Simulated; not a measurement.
Question: YPd₃ (Cu3Au type, Pm-3m) is relaxed with plane-wave PAW r²SCAN. What lattice parameters of the conventional cell result?

Answer: a = 4.095 Å.

The first step of the workflow began from a Materials Project structure, measured or hypothetical; the Crystallography Open Database files this formula in space group No. 221, but the cells were not matched. Whether it is the stable phase at ambient conditions was not checked. Symmetry was held in the r²SCAN relaxation; its stability against distortions is not shown here. No spin polarisation was allowed.

Potentials: the later of the program's two PAW sets.
